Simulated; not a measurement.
One crystal and one scan (energy against volume) at two levels, PBE (plane waves to 420 eV, PAW, scalar-relativistic) and r2SCAN (plane waves to 500 eV, PAW, scalar-relativistic), each from its own relaxed cell and on its own mesh. The cell shown is that of PBE.

KNbO₃ (space group R3m)

```
KNbO3
1.0
    2.86849     1.65612     2.35478
   -2.86849     1.65612     2.35478
    0.00000    -3.31224     2.35478
K Nb O
1 1 3
Direct
  0.98756   0.98756   0.98756
  0.50092   0.50092   0.50092
  0.96459   0.47020   0.47020
  0.47020   0.96459   0.47020
  0.47020   0.47020   0.96459
```

This relaxed cell (volume V₀) is scaled evenly in all directions, its shape held. The atoms relax within the cell's symmetry.

E stands for the smeared free energy. KNbO3 is run without spin polarisation. KNbO3 was relaxed with its symmetry unable to fall. This structure of KNbO3 comes from the Materials Project and wasn't matched to a measured cell, so whether it has been observed is unchecked; the measured ambient cells at hand have space group No. 38 or 99. With the shape held, the modulus is that of even scaling; a crystal free to change shape is softer. Percentages come from the unrounded values. Both scans cover V/V₀ from 0.840 to 1.160.

Results of PBE:

Lattice constant a (Å): 5.737
Lattice constant c (Å): 7.064
Relaxed volume (Å³/atom): 13.42
Band gap of the relaxed cell, no spin-orbit coupling (eV): 2.49
Pressure at the smallest volume (GPa): 35.5
Energy cost of the largest compression (meV/atom): 187.1
Energy cost of the largest expansion (meV/atom): 66.1
Bulk modulus at fixed cell shape B₀ (third-order Birch-Murnaghan fit) (GPa): 101.3
Pressure derivative B₀′ (fit): 8.6
Pressure for 5 % compression (fit) (GPa): 6.5

Question: What does r2SCAN give for the same quantities?

Answer: 
```json
[
 {"quantity": "Lattice constant a (Å)", "r2SCAN": "5.680", "PBE − r2SCAN": "+0.057 (+1.0 %)"},
 {"quantity": "Lattice constant c (Å)", "r2SCAN": "6.985", "PBE − r2SCAN": "+0.079 (+1.1 %)"},
 {"quantity": "Relaxed volume (Å³/atom)", "r2SCAN": "13.01", "PBE − r2SCAN": "+0.41 (+3.2 %)"},
 {"quantity": "Band gap of the relaxed cell, no spin-orbit coupling (eV)", "r2SCAN": "2.74", "PBE − r2SCAN": "-0.25 (-9 %)"},
 {"quantity": "Pressure at the smallest volume (GPa)", "r2SCAN": "42.2", "PBE − r2SCAN": "-6.7 (-16 %)"},
 {"quantity": "Energy cost of the largest compression (meV/atom)", "r2SCAN": "221.2", "PBE − r2SCAN": "-34.1 (-15 %)"},
 {"quantity": "Energy cost of the largest expansion (meV/atom)", "r2SCAN": "81.7", "PBE − r2SCAN": "-15.6 (-19 %)"},
 {"quantity": "Bulk modulus at fixed cell shape B₀ (third-order Birch-Murnaghan fit) (GPa)", "r2SCAN": "126.0", "PBE − r2SCAN": "-24.7 (-20 %)"},
 {"quantity": "Pressure derivative B₀′ (fit)", "r2SCAN": "8.1", "PBE − r2SCAN": "+0.5 (+7 %)"},
 {"quantity": "Pressure for 5 % compression (fit) (GPa)", "r2SCAN": "7.9", "PBE − r2SCAN": "-1.4 (-19 %)"}
]
```

PBE gives the higher value for: lattice constant a; lattice constant c; relaxed volume; pressure derivative B₀′. PBE gives the lower value for: band gap of the relaxed cell, no spin-orbit coupling; pressure at the smallest volume; energy cost of the largest compression; energy cost of the largest expansion; bulk modulus at fixed cell shape B₀; pressure for 5 % compression. Neither level is exact: the differences show how much the result hangs on the functional.

(Under strain, the slope of the energy per volume gives the stress and its curvature an elastic modulus.)
